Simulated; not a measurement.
CeFe$_{2}$ (cubic Laves (MgCu2 type), space group No. 227), PBE (plane waves, PAW), all energies at zero smearing, with the estimated change up to a 700 eV cutoff added, with one set of potentials and settings (totals compare only within such a set). Cell of 6 atoms (2 Ce, 4 Fe): -31073.590 eV.

```json
[
 {"element": "Ce", "reference phase": "Fm-3m, 1 atoms in the cell", "E (eV/atom)": "-6575.5970"},
 {"element": "Fe", "reference phase": "Im-3m, 1 atoms in the cell, spin-polarised", "E (eV/atom)": "-4480.4888"}
]
```

Formation energy per atom, worked out: (-31073.590 − 2×(-6575.5970) − 4×(-4480.4888))/6 = -0.073 eV/atom (-7 kJ per mol of atoms), at 0 K, without zero-point energy or fitted corrections.

Space group Fd-3m (cubic Laves (MgCu2 type)). The workflow started from a Materials Project entry (that database holds measured and hypothetical structures alike); the Crystallography Open Database files this formula in space group No. 227, but the cells were not matched. Its standing as an ambient phase is unchecked. The PBE relaxation kept the symmetry of its start, as lowered by the spin order; its stability against distortions is not shown here. The final state is ferrimagnetic, chosen from 5 collinear starts compared on coarse meshes (ties went to the first, and starts can fall back to one state), not a proven ground state. The 4f shell is in the valence, and the state reached may lie above the lowest one. No Hubbard U is applied. The references are the lowest solids computed at this level, not always the standard phases. Scalar-relativistic: spin–orbit coupling is off unless named, which matters more the heavier the elements.

Potentials: the later of the program's two PAW sets.
